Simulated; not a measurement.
The relaxed structure here is a generated cell of Cd: the first start was made by placing the elements on the sites of a structure type, and the end was not matched to a known phase here, so it may be hypothetical. Known forms of Cd include space group No. 194.

One stationary structure of Cd. Calculation: r2SCAN (plane waves to 500 eV, PAW, scalar-relativistic).

```cif
data_Cd
_chemical_formula_sum 'Cd1'
_space_group_name_H-M_alt 'P 1'
_space_group_IT_number 1
_cell_length_a 3.13137
_cell_length_b 3.13137
_cell_length_c 3.13137
_cell_angle_alpha 119.980
_cell_angle_beta 119.980
_cell_angle_gamma 90.035
loop_
_space_group_symop_operation_xyz
  'x, y, z'
loop_
_atom_site_label
_atom_site_type_symbol
_atom_site_fract_x
_atom_site_fract_y
_atom_site_fract_z
_atom_site_occupancy
Cd1 Cd 0.50000 0.50000 0.00000 1
```

Question: Find the space group and the Wyckoff positions (tolerance 0.01 Å).

Answer: Space group Fm-3m (No. 225); a = b = c = 4.429 Å, α = β = γ = 90.00°

| atom | site | symmetry | x | y | z |
|---|---|---|---|---|---|
| Cd | 4b | m-3m | 0.5000 | 0.5000 | 0.5000 |

This is the fcc (Cu type).

Question: Give the shortest distances between elements (the closest pairs, up to four, under 3.6 Å).

Answer: Cd–Cd 3.13 Å.

```yaml
volume_per_atom: 21.72 Å³
band_gap: zero (metallic)
Density of states at the Fermi level: about 0.42 states/eV/atom (0.05 eV Fermi–Dirac broadening, 21×21×21 k-mesh)
```

No spin polarisation in the result.

The run could not lose the symmetry of its start, so the end can be a saddle point.
